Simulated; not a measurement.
LaSe (rock salt)

Space group Fm-3m (No. 225); a = b = c = 6.107 Å, α = β = γ = 90.00°

```json
[
 {"atom": "La", "site": "4a", "symmetry": "m-3m", "x": "0.0000", "y": "0.0000", "z": "0.0000"},
 {"atom": "Se", "site": "4b", "symmetry": "m-3m", "x": "0.5000", "y": "0.5000", "z": "0.5000"}
]
```
(The calculation used a cell of 2 atoms; values per cell refer to that cell.)

Two coordinates are scanned: the volume, and the ratio of the stretch along z (the conventional c axis) to the stretch across it. Atoms keep their fractional coordinates.

These are r2SCAN (plane waves to 500 eV, PAW, scalar-relativistic) values and carry that method's errors. k mesh 13×13×13 (Γ-centred), Fermi-Dirac smearing 0.05 eV. E stands for the smeared free energy. With partly filled bands, the response to shear is sensitive to the k mesh, so small differences along c/a are uncertain. LaSe is run without spin polarisation. LaSe was relaxed with its symmetry unable to fall. The last digit holds for this mesh only.

Changes of ΔE (kJ/mol of atoms) from the point V/V₀ = 1.000, (c/a)/(c/a)₀ = 1.000 when one coordinate moves alone (two changes are said to add if the coupling is within 5 % of the smaller one, nearly so within 20 %):

```csv
point,change
"V/V₀ = 1.000, (c/a)/(c/a)₀ = 0.960",1.58
"V/V₀ = 1.000, (c/a)/(c/a)₀ = 0.980",0.38
"V/V₀ = 0.960, (c/a)/(c/a)₀ = 1.000",1.07
"V/V₀ = 0.980, (c/a)/(c/a)₀ = 1.000",0.26
"V/V₀ = 1.020, (c/a)/(c/a)₀ = 1.000",0.24
"V/V₀ = 1.040, (c/a)/(c/a)₀ = 1.000",0.93
"V/V₀ = 1.000, (c/a)/(c/a)₀ = 1.020",0.35
"V/V₀ = 1.000, (c/a)/(c/a)₀ = 1.040",1.32
```

### Question
What is the change at V/V₀ = 0.960, (c/a)/(c/a)₀ = 0.960, where both move, and how far is it from the sum?

### Answer
The sum of the single changes is 1.07 + (1.58) = 2.65; the calculation gives 2.89, so the coupling contributes 0.24 (over 20 % of the smaller single change, not additive).

(Under strain, the slope of the energy per volume gives the stress and its curvature an elastic modulus.)
